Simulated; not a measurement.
The relaxed structure here is a generated cell of WC: the first start was made by placing the elements on the sites of a structure type, and the end was not matched to a known phase here, so it may be hypothetical. Known forms of WC include space group No. 187.

One stationary structure of WC. Space group P4/nmm (No. 129). The numbers are results of PBEsol (plane waves to 420 eV, PAW, scalar-relativistic), not measurements.

```xyz
4
Lattice="2.8880 0.0000 0.0000 0.0000 2.8880 0.0000 0.0000 0.0000 5.1986" Properties=species:S:1:pos:R:3 pbc="T T T"
W      1.4440     0.0000     1.6286
W      0.0000     1.4440     3.5700
C      0.0000     0.0000     0.0000
C      1.4440     1.4440     0.0000
```

For WC, the volume per atom is 10.84 Å³ and the band gap comes out as no gap (metallic). The density of states at the Fermi level is about 0.27 states/eV/atom (0.05 eV Fermi–Dirac broadening, 16×16×9 k-mesh). The shortest distances is C–C 2.04 Å; C–W 2.18 Å; W–W 2.82 Å. The k-mesh is 16×16×9.

Band energies at high-symmetry points (eV from the Fermi level; labels of this space group; no spin-orbit coupling), from −5 eV up to 2.0 eV:

```json
[
 {"point": "Γ", "energies": "-4.18 -2.79 -0.29 1.25"},
 {"point": "X", "energies": "-2.46 -2.46 -2.19 -2.19 -0.78 -0.78 -0.44 -0.44"},
 {"point": "M", "energies": "-4.18 -4.18 -2.65 -2.65 -1.75 -1.75"},
 {"point": "Z", "energies": "-4.85 -1.10 -0.55 -0.55 0.15 1.90"},
 {"point": "R", "energies": "-3.00 -3.00 -2.90 -2.90 -1.64 -1.64 1.59 1.59"},
 {"point": "A", "energies": "-4.41 -4.41 -0.06 -0.06"}
]
```

No spin polarisation in the result.

The run could not lower the symmetry of its start; a shaken copy of this end point relaxes with PBEsol to P2₁/m (No. 11), 0.13 eV/atom lower.
